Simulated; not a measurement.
Te:
```xyz
3
Lattice="4.2308 0.0000 0.0000 0.0000 5.6867 0.0000 0.0000 0.0000 30.0000" Properties=species:S:1:pos:R:3 pbc="T T F"
Te     0.0000     0.0000    15.0000
Te     2.1154     1.9181    16.0297
Te     2.1154     3.7686    13.9703
```
The layer is periodic in x and y and isolated along z.

In-plane strain on the PBE-relaxed layer, atoms relaxed; DFT-PBE with PAW potentials. Band edges on the k-mesh, from the upper vacuum level. Strained cells keep their symmetry and size, so buckling under compression is not allowed; words on stability below refer to the unstrained layer.

```tsv
strain x / y (%)	ΔE (meV/atom)	tension xx (N/m)	tension yy (N/m)	thickness (Å)	VBM (eV)	CBM (eV)
-2 / -2	5.3	-0.66	-0.43	2.14	-4.65	-3.53
-1 / 0	0.6	-0.24	-0.07	2.07	-4.76	-3.54
0 / 0	0.0	0.00	0.00	2.06	-4.84	-3.54
0 / 1	(withheld)	(withheld)	(withheld)	(withheld)	(withheld)	(withheld)
1 / 0	0.6	0.23	0.06	2.04	-4.91	-3.63
2 / 2	(withheld)	(withheld)	(withheld)	(withheld)	(withheld)	(withheld)
```

Task: Fill in the missing entries.

Result: 
- 2 / 2, ΔE (meV/atom): 4.9
- 2 / 2, tension xx (N/m): 0.55
- 2 / 2, tension yy (N/m): 0.38
- 2 / 2, thickness (Å): 1.98
- 2 / 2, VBM (eV): -5.00
- 2 / 2, CBM (eV): -3.78
- 0 / 1, ΔE (meV/atom): 0.3
- 0 / 1, tension xx (N/m): 0.07
- 0 / 1, tension yy (N/m): 0.13
- 0 / 1, thickness (Å): 2.03
- 0 / 1, VBM (eV): -4.85
- 0 / 1, CBM (eV): -3.60

Space group P2/m (β-tellurene-type). The layer was typed in or built on a layer type; whether it exists free-standing was not checked. The cell was relaxed with PBE under the symmetry of its start; whether a distortion lowers the energy is not shown. Scalar-relativistic: spin–orbit coupling is off unless named, which matters more the heavier the elements.

Potentials: the later of the program's two PAW sets.

Edges and masses are those of Kohn–Sham bands, whose gap is no quasiparticle gap.
